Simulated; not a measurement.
## BaZn: relaxation

Launch command:

```bash
dft run input.yaml --threads 2 --pin off --max-ram 3584MiB --backend cpu --events-out ev --progress --plain --runs-dir out
```

Input:

```yaml
crystal:
  lattice:
    - [3.881625, 0.0, 0.0]
    - [0.0, 3.881625, 0.0]
    - [0.0, 0.0, 3.881625]
  atoms:
    - { symbol: Ba, position: [0.0, 0.0, 0.0] }
    - { symbol: Zn, position: [0.5, 0.5, 0.5] }
  symmetry: { tolerance: 0.0003 }
kpoints:
  mp_grid: { grid: [9, 9, 9], shift: [0, 0, 0] }
magnetization:
  spin_polarized: false
scf:
  occupations: { method: fermi_dirac, width: 0.0269 }
  lower_state_search: "off"
hamiltonian:
  pseudopotentials: { kind: paw }
  xc: r2scan
basis:
  ecutwfc: 500
  fft_grid_basis: typed
relax:
  max_steps: 80
  cell: { p_target: 0.0 }
output:
  forces: true
  stress: true
  eigenvalues: true
  bader: true
  populations: true
  elf: true
  write_potential: true
  volumetric_format: npy
  dos:
    e_range: [-12, 8]
    de: 0.05
    projected: { site_lists: { Ba: [Ba], Zn: [Zn] } }
  write_density: true
checkpoint:
  read: saved_state
```

Origin of the cell: a known structure type with other elements, at an estimated volume, so it need not be a known compound.

The saved state is a converged single point of the same cell.

Output (shortened):

```
SCF iter   1: F=-9290.346730 eV  HF=-9290.346461 eV  Δρ=8.72e-4  dr2=4.37e-4  dr2_τ=7.94e-5
SCF iter   2: F=-9290.346834 eV  HF=-9290.346813 eV  Δρ=5.52e-4  dr2=2.09e-4  dr2_τ=1.08e-5
SCF iter   3: F=-9290.346795 eV  HF=-9290.346919 eV  Δρ=3.75e-4  dr2=8.50e-5  dr2_τ=6.45e-7
SCF iter   4: F=-9290.346885 eV  HF=-9290.346877 eV  Δρ=1.27e-4  dr2=3.40e-6  dr2_τ=8.33e-7
SCF iter   5: F=-9290.346886 eV  HF=-9290.346886 eV  Δρ=3.70e-5  dr2=6.95e-7  dr2_τ=1.27e-8
SCF iter   6: F=-9290.346886 eV  HF=-9290.346886 eV  Δρ=5.48e-6  dr2=9.16e-9  dr2_τ=7.53e-10
relax step   1: F+E_penalty+E_count = -9290.346886 eV  Δ(F+E_penalty+E_count) = +0.000e0 eV  max|allowed force component| = 0.0 eV/Å  Δτ_max = 0.0000 Å  P = +4.537 GPa  Ω = 58.484 Å³  (6 SCF […]
relax step   2: F+E_penalty+E_count = -9290.455673 eV  Δ(F+E_penalty+E_count) = -1.088e-1 eV  max|allowed force component| = 0.0 eV/Å  Δτ_max = 0.0000 Å  P = +1.022 GPa  Ω = 65.096 Å³  energy […]
relax step   3: F+E_penalty+E_count = -9290.463515 eV  Δ(F+E_penalty+E_count) = -7.841e-3 eV  max|allowed force component| = 0.0 eV/Å  Δτ_max = 0.0000 Å  P = +0.157 GPa  Ω = 67.306 Å³  energy […]
relax step   4: F+E_penalty+E_count = -9290.463704 eV  Δ(F+E_penalty+E_count) = -1.890e-4 eV  max|allowed force component| = 0.0 eV/Å  Δτ_max = 0.0000 Å  P = +0.008 GPa  Ω = 67.722 Å³  energy […]
relax step   5: F+E_penalty+E_count = -9290.464834 eV  Δ(F+E_penalty+E_count) = -1.131e-3 eV  max|allowed force component| = 0.0 eV/Å  Δτ_max = 0.0000 Å  P = +0.026 GPa  Ω = 67.722 Å³  stress off target by 2.65e-2 GPa […]
SCF 5 converged in 7 iterations: F = -9290.464834 eV  dr2 = 1.39e-11
basis re-selected at this cell: Δ(F+E_penalty+E_count) = -1.131e-3 eV, ΔP = +0.018 GPa vs the last step (what re-selecting the basis moved, of the pressure what is left beyond the Pulay corre […]
SCF converged after 7 iterations
Free energy (F): -9290.464834 eV
Harris-Foulkes:  -9290.464834 eV  (|F-HF|=1.64e-11)
Internal energy: -9290.462720 eV  (E = F + TS)
E sigma→0 (E₀):  -9290.463777 eV
Entropy (-TS):   -0.002114 eV (-1.057 meV/atom)
Fermi energy:    7.883017 eV
--- Per-component energies (eV) ---
  E_band       = -51.442221
  E_kinetic    = 297.701738
  E_local      = -2244.110017  (includes V_loc(G=0)·N_el)
  E_nonlocal   = 669.316766
  E_hartree    = 926.867850
  E_xc         = -279.901580
  E_vxc        = -200.024826  (∫ρ·V_xc dr)
  E_paw        = -7097.416527  (= ΣΔE_a)
  E_vpaw       = -438.595898  (= ΣTr[D̂ρ^β])
  E_aug_tail   = -0.000069  (compensation charges beyond the density's cutoff)
  E_vtau       = 10.534427  (kinetic-family band-sum trace: ∫τ·v_τ [+ j·A + Jᵃ·Aᵃ] dr)
  E_ewald      = -1562.808679
  E_core_change = -0.112203  (= ΣΔE_core)
  E_smearing   = -0.002114  (= −TS)
  Σ components = -9290.464834   (vs F -9290.464834, Δ=0.00e0)
--- Forces (eV/Å), atoms counted from 1 ---
  atom   1  Ba     0.000000    -0.000000     0.000000
  atom   2  Zn     0.000000    -0.000000     0.000000
  max |Σ_I F_I| component: 0.0 eV/Å
--- Stress (GPa, compression-positive) ---
        0.026490       0.000000       0.000000
       -0.000000       0.026490       0.000000
        0.000000       0.000000       0.026490
  P = ⅓ Tr σ = 0.0265 GPa (0.265 kbar)
--- Relaxed structure (4 steps of the walk, 4 accepted, 1 SCFs on fresh bases) ---
  F+E_penalty+E_count = -9290.464834 eV   max|allowed force component| = 0.0 eV/Å   (the final SCF, on the basis selected at the relaxed cell)
  cell:  # Å, volume = 67.7224 Å³
    - [4.076092, 0.0, 0.0]
    - [0.0, 4.076092, 0.0]
    - [0.0, 0.0, 4.076092]
  atoms:
    - { symbol: Ba, position: [0.0, 0.0, 0.0] }
    - { symbol: Zn, position: [0.5, 0.5, 0.5] }
--- Löwdin populations: 2 sites ---
  site symbol       q [e]
     0     Ba      9.1464
     1     Zn     11.6713
  spilling = 0.053742 (of n_electrons = 22.000000)
--- Bader charges: 2 sites ---
  site symbol  charge [e]  shift [e]
     0     Ba      1.0460     0.0000
     1     Zn     -1.0460     0.0000
  estimated error of the sums over rays = 1.2e-4 e
```

Before:

Space group Pm-3m (No. 221); the run's cell has a = 3.882 Å, b = 3.882 Å, c = 3.882 Å, α = 90.00°, β = 90.00°, γ = 90.00°. Shortest distances: Ba–Zn 3.36 Å.

After:

Space group Pm-3m (No. 221); the run's cell has a = 4.076 Å, b = 4.076 Å, c = 4.076 Å, α = 90.00°, β = 90.00°, γ = 90.00°. Shortest distances: Ba–Zn 3.53 Å.

- Free energy lowered by: 59.0 meV/atom
- Volume change: 15.80 %
- Final pressure: 0.03 GPa
- Relaxation steps listed: 5
- Formation energy (elements under the same functional, gases as molecules, uncorrected): -0.168 eV/atom

Caveats: the relaxation held the start's symmetry, so the end may be a saddle point.

It ran for 20 s on 2 threads of Arm Neoverse V2 (shared host), peak memory 0.5 GiB, from a saved density.
